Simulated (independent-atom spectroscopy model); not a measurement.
Ion backscattering of InCu₃

Material: InCu₃, density 9.155 g/cm³ (from a DFT-relaxed cell). Simulated ion backscattering from a thin film (Rutherford cross sections with L'Ecuyer screening, mean atomic weights, no energy loss or resonances); ideal resolution, and atoms about as light as the ion give no peak.

Input settings:

```yaml
task: "rbs"
elements: ["In", "Cu"]
counts: [1, 3]
density: 9.155   # g/cm^3
ion: "He"
ion_energy: 2.0   # MeV
scattering_angle: 120   # deg
```

Conditions: 2 MeV ⁴He ions, scattering angle 120°.

| energy (keV) | assignment | relative intensity | kinematic factor | cross section (b/sr) |
| --- | --- | --- | --- | --- |
| 1655 | Cu | 100.0 | 0.8276 | 1.92 |
| 1801 | In | 95.0 | 0.9007 | 5.47 |

Question: How do the shares of the listed intensity compare with the atomic fractions?

Answer: Cu: 51.3 % of the intensity, 75.0 % of the atoms; In: 48.7 % of the intensity, 25.0 % of the atoms. The Rutherford cross section grows roughly as Z².
